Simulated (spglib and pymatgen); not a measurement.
Film: TiCo, Pm-3m (No. 221), a = b = c = 2.9861 Å, α = β = γ = 90.00°.

Substrate: AlN, P6₃mc (No. 186), a = b = 3.1286 Å, c = 5.0170 Å, α = β = 90.00°, γ = 120.00°; face (100).

Task: Find a small coincidence cell for low-index faces of TiCo on AlN (100), and its misfit.

Result: This is not unique; one that fits is lattice matching after Zur and McGill, cells up to 250 Å², about 3 % in length and 1 % in angle, strain as put on the film; geometry alone, chemistry at the interface ignored.

```csv
film face,film meshes,substrate meshes,area (Å²),side 1 (Å),side 2 (Å),angle (°),strain 1 (%),strain 2 (%)
(001),16,9,141.3,5.91,24.06,83.2,-1.0,-0.1
(110),9,7,109.9,5.02,21.90,90.0,-3.0,-0.2
(111),12,12,188.4,12.51,15.05,90.0,-1.2,+2.9
(211),3,4,62.8,5.02,12.51,90.0,-3.0,-1.2
```

AlN: Coordinates from mp-661 of the Materials Project (computed, not measured).

The structure is the DFT-relaxed one (GGA, GGA+U or r2SCAN) of Materials Project entry mp-823. (spglib and pymatgen; tolerance 0.01 Å.)
